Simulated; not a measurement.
Starting cell, TaS2 (CdI2 type):

```yaml
crystal:
  lattice:
    - [3.36644, 0.00000, 0.00000]
    - [-1.68322, 2.91543, 0.00000]
    - [0.00000, 0.00000, 5.95434]
  atoms:
    - { symbol: Ta, position: [0.00000, 0.00000, 0.00000] }
    - { symbol: S, position: [0.33333, 0.66667, 0.25511] }
    - { symbol: S, position: [0.66667, 0.33333, 0.74489] }
```

Scan: atom 3 (S, nearest neighbour Ta at 2.467 Å; its periodic images, 3.4 Å or more away, move with it) is displaced along Cartesian [110], direction (0.707, 0.707, 0.000) in Cartesian axes, by s. The other atoms stay.

All values below come from r2SCAN+rVV10 (plane waves to 500 eV, PAW, scalar-relativistic). k mesh 13×13×7 (Γ-centred), Fermi-Dirac smearing 0.05 eV. E stands for the smeared free energy. Left out: 2 of 11 points, with atoms too close for the PAW data. With partly filled bands, energies and forces of such displacements shift with the k mesh and the smearing. Spin-orbit coupling is left out, though Ta is heavy. TaS2 is run without spin polarisation. TaS2 was relaxed with its symmetry unable to fall. The zero of ΔE is the undisplaced structure. The last digit holds for this mesh only.

```
s (Å)   ΔE (meV/cell)
------  -------------
-0.444       withheld
-0.296          320.7
-0.148           75.1
0.000             0.0
0.148            66.5
0.296           251.1
0.444           533.0
0.592           884.0
0.740          1250.9
```

Question: Fit a polynomial form (powers 2, 3, 4) to the given rows and predict ΔE at s = -0.444.

Answer: Least squares on the 8 given rows: ΔE = (3300)·s² + (-1224)·s³ + (-194.9)·s⁴, in meV/cell with s in Å; root-mean-square residual 2.93 meV/cell. At -0.444 the fit gives 750.1 meV/cell; the calculation gives 770.3 meV/cell, so the extrapolation is off by -20.2 (-2.6 %). The quadratic term alone would give 650.5 meV/cell.

(For displaced atoms, the force is minus the slope of the energy, and its curvature is a force constant, which sets phonon frequencies.)
